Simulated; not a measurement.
TiS₂ in space group Fd-3m (No. 227; Ti on 16c, S on 32e) at seven volumes, plane-wave PAW PBE, shape and atoms relaxed at each. One row is withheld.

```csv
V (Å³/atom),P (GPa)
17.989,?
18.582,3.35
19.175,1.53
19.768,0.00
20.361,-1.28
20.954,-2.35
21.547,-3.34
```

Question: Fit the shown pressures and predict the withheld one.

Answer: P = (3/2)B₀(x^(7/2) − x^(5/2))[1 + (3/4)(B′ − 4)(x − 1)] with x = (V₀/V)^(2/3). Least squares on the six rows gives V₀ = 19.774 Å³/atom, B₀ = 46.8 GPa, B′ = 4.46. At V = 17.989, x = 1.0651 and P = 5.47 GPa. The run itself gave 5.49 GPa.

The first step of the workflow began from a Materials Project structure, measured or hypothetical; the Crystallography Open Database copy checked does not list it. It is not the phase usual at ambient conditions (space group No. 164). The cell was relaxed with PBE under the symmetry of its start; its stability against distortions is not shown here. No spin polarisation was allowed.

Potentials: the later of the program's two PAW sets.
